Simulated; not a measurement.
Crystals of one structure type (NiAs type) and one family of elements, relaxed and computed with DFT-HSE06 with PAW potentials. Which element takes which site can differ: in MgO and BeS the metal sits on the Ni sites, in SrO on the As sites (anti-NiAs).

| crystal | V (Å³/atom) | B₀ by P(V) fit (GPa) |
|---|---|---|
| MgO | 9.40 | 162 |
| BeS | 12.19 | ? |
| SrO | 16.85 | 88.7 |
| BaO | 20.42 | 73.6 |
| MgTe | 26.10 | 50.6 |

**Question.** Fit a straight line to ln B₀ against ln V and predict the withheld value.

**Answer.** Least squares on the 4 shown rows: ln B₀ = -1.11 × ln V + (7.597), with a scatter of 4.0 %. For BeS this gives 124. The run itself gave 117, a miss of 6.0 % of that.

Built on a structure type that need not be the filed one of that space group: MgO, NiAs type; MgTe, NiAs type. Not the usual ambient phase: MgO, NiAs type; BeS, NiAs type; SrO, NiAs type; BaO, NiAs type. Standing as an ambient phase not checked: MgTe, NiAs type. All cells were relaxed under the symmetry of their starts (and spin orders); stability against distortions was not tested throughout. Scalar-relativistic: spin–orbit coupling is off unless named, which matters more the heavier the elements.

Potentials: the later of the program's two PAW sets.
